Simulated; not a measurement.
**Question.** Each is relaxed and computed with an electronic-structure code at the PBE level (PAW). Which is the only metal?
A) ZrSi, NiAs type
B) BN, NiAs type
C) CdS, NiAs type
D) SrZrO3, R3c (Sr on 6a, Zr on 6a, O on 18b)

**Answer.** A, ZrSi, NiAs type. ZrSi: metal; CdS: gap 0.55 eV (direct); SrZrO3: gap 3.73 eV (indirect); BN: gap 1.48 eV (indirect). Constructed cells (a structure type filled with these elements, in neither database checked): ZrSi, NiAs type; CdS, NiAs type. Typed or built starts, not in the databases checked: SrZrO3, R3c (Sr on 6a, Zr on 6a, O on 18b). None of the four is the compound's usual ambient phase. Unstable at this level: BN, NiAs type. All cells were relaxed under the symmetry of their starts (and spin orders); stability against distortions was not tested throughout. Rows with no word on spin ran without spin polarisation. Spin–orbit coupling is left out wherever it is not named.

Potentials: the later of the program's two PAW sets.
